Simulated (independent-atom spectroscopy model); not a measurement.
X-ray reflectivity of TiSi₂ / MoS₂ / Be / GaAs

Calculated: specular X-ray reflectivity by Parratt recursion with Névot-Croce roughness and Henke factors; no beam divergence or background; θ is the grazing angle of incidence, not 2θ. Photon energy 17479.3 eV; layers from the top.

```csv
layer,density (g/cm³),thickness (nm),roughness of its top (nm)
TiSi₂,3.88,9.76,0.58
MoS₂,4.61,5.29,0.14
Be,1.75,21.1,0.46
GaAs,5.32,substrate,0.9
```

(θ (°), log₁₀ R): (0.060, -0.01), (0.070, -0.01), (0.080, -0.01), (0.090, -0.01), (0.100, -0.03), (0.110, -0.02), (0.120, -0.02), (0.130, -0.05), (0.140, -1.18), (0.150, -0.30), (0.160, -0.43), (0.170, -0.86), (0.180, -1.68), (0.190, -1.50), (0.200, -1.42), (0.210, -1.78), (0.220, -2.32), (0.230, -1.74), (0.240, -1.45), (0.250, -1.44), (0.260, -1.65), (0.270, -2.14), (0.280, -3.37), (0.290, -3.12), (0.300, -2.74), (0.310, -3.02), (0.320, -5.84), (0.330, -2.97), (0.340, -2.46), (0.350, -2.32), (0.360, -2.40), (0.370, -2.70), (0.380, -3.22), (0.390, -3.42), (0.400, -3.17), (0.410, -3.16), (0.420, -3.52), (0.430, -4.87), (0.440, -3.78), (0.450, -3.24), (0.460, -3.09), (0.470, -3.16), (0.480, -3.38), (0.490, -3.59), (0.500, -3.54), (0.510, -3.42), (0.520, -3.45), (0.530, -3.68), (0.540, -4.21), (0.550, -5.00)

The reflectivity stays below one half from 0.14° on. Away from its ends the grid shows 8 minima deeper than 0.02 in log₁₀ R, and log₁₀ R is -5.0 at 0.55°.
